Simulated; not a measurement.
CsCl (rock salt), relaxed and computed with several functionals (plane waves, PAW). Much of their spread follows the volume that each gives.

| functional | V (Å³/atom) | B₀ by P(V) fit (GPa) |
|---|---|---|
| r²SCAN | 42.99 | ? |
| LDA | 38.21 | 19.4 |
| HSE06 | 43.62 | 12.9 |
| PBEsol | 41.03 | 14.7 |

Q: Fit a straight line to ln B₀ against ln V and predict the withheld value.

A: Least squares on the 3 shown rows: ln B₀ = -3.10 × ln V + (14.241), with a scatter of 2.8 %. For r²SCAN this gives 13.2. The run itself gave 14.3, a miss of 7.7 % of that, well beyond the scatter: the line misses something about this case.

Not the usual ambient phase: CsCl, rock salt. All cells were relaxed under the symmetry of their starts (and spin orders); stability against distortions was not tested throughout. Spin–orbit coupling is left out wherever it is not named.

Potentials: the earlier of the program's two PAW sets. The files were generated under PBE; for other functionals the program regenerates the frozen cores, and for LDA and PBEsol the local potential too.

The program is a plane-wave DFT code.
